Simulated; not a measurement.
SiGe (wurtzite, space group No. 186) at seven volumes, plane-wave PAW LDA, shape and atoms relaxed at each. One row is withheld.

```json
[
 {"V (Å³/atom)": "18.872", "P (GPa)": "9.87", "gap on the k-mesh (eV)": "0.15"},
 {"V (Å³/atom)": "19.494", "P (GPa)": "6.03", "gap on the k-mesh (eV)": "0.21"},
 {"V (Å³/atom)": "20.116", "P (GPa)": "2.77", "gap on the k-mesh (eV)": "0.27"},
 {"V (Å³/atom)": "20.739", "P (GPa)": "0.00", "gap on the k-mesh (eV)": "0.32"},
 {"V (Å³/atom)": "21.361", "P (GPa)": "?", "gap on the k-mesh (eV)": "?"},
 {"V (Å³/atom)": "21.983", "P (GPa)": "-4.34", "gap on the k-mesh (eV)": "0.26"},
 {"V (Å³/atom)": "22.605", "P (GPa)": "-6.01", "gap on the k-mesh (eV)": "0.18"}
]
```

### Question
Fit the shown pressures and predict the withheld one.

### Answer
P = (3/2)B₀(x^(7/2) − x^(5/2))[1 + (3/4)(B′ − 4)(x − 1)] with x = (V₀/V)^(2/3). Least squares on the six rows gives V₀ = 20.739 Å³/atom, B₀ = 84.7 GPa, B′ = 4.48. At V = 21.361, x = 0.9805 and P = -2.34 GPa. The run itself gave -2.35 GPa.

### Question
Do the same for the gap.

### Answer
A parabola in y = ln(V/V₀) gives E_g = 0.30 + (0.1)y + (-17)y² eV; at y = 0.0296 that is 0.29 eV. The run gave 0.34 eV, so one smooth curve does not hold; the edges may move to other bands or points.

Space group P6_3mc (wurtzite). The first step of the workflow began from a Materials Project structure, measured or hypothetical; the Crystallography Open Database copy checked does not list it. Whether it is the stable phase at ambient conditions was not checked. The LDA relaxation kept the symmetry of its start; of distortions, only those at the zone centre were tested. Scalar-relativistic: spin–orbit coupling is off unless named, which matters more the heavier the elements.

Potentials: the later of the program's two PAW sets.
